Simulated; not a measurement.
CoP3 in space group Im-3 (No. 204; Co on 8c, P on 24g) at seven volumes, DFT-r²SCAN with PAW potentials, atoms relaxed in a cubic cell held fixed at each volume. One row is withheld.

```
V (Å³/atom)  P (GPa)
-----------  -------
12.934         18.41
13.360         11.22
13.786          5.14
14.213          0.00
14.639         -4.34
15.065             ?
15.492        -11.09
```

Fit the shown pressures and predict the withheld one.

Third-order Birch–Murnaghan: P = (3/2)B₀(x^(7/2) − x^(5/2))[1 + (3/4)(B′ − 4)(x − 1)] with x = (V₀/V)^(2/3). Least squares on the six rows gives V₀ = 14.213 Å³/atom, B₀ = 157.0 GPa, B′ = 4.62. At V = 15.065, x = 0.9619 and P = -7.99 GPa. The run itself gave -8.01 GPa.

The workflow started from a Materials Project entry (that database holds measured and hypothetical structures alike); the Crystallography Open Database files this formula in space group No. 204, but the cells were not matched. Whether it is the stable phase at ambient conditions was not checked. The r²SCAN relaxation kept the symmetry of its start; whether a distortion lowers the energy is not shown. No spin polarisation was allowed.

Potentials: the later of the program's two PAW sets.
